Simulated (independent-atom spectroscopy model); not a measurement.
## Cs₂HfF₆: microprobe k-ratios

Material: Cs₂HfF₆, density 5.244 g/cm³ (from a cell in the Crystallography Open Database). k-ratios are calculated against notional pure-element standards by Monte Carlo with 8000 tracks; absorption is included, secondary fluorescence is not, and H to Be give no line. Absorption of lines under 1 keV comes from tables that are poor there, so their k-ratios are uncertain by tens of per cent; lines near an edge of the matrix are ill-defined too.

Beam 15 keV at normal incidence, take-off angle 40°.

```tsv
line	mass share (%)	k-ratio	k / mass fraction	escaping fraction	mean depth (nm)
Cs Lα	47.6	0.433	0.91	0.91	290
Hf Lα	32.0	0.274	0.86	0.96	210
F Kα	20.4	0.0814	0.40	0.24	370
```

Run: 0.69 s of CPU time on 1 thread of Intel(R) Xeon(R) Processor @ 2.60GHz (shared host), peak memory 0.87 GiB. The time includes the standards where they had not yet been cached.
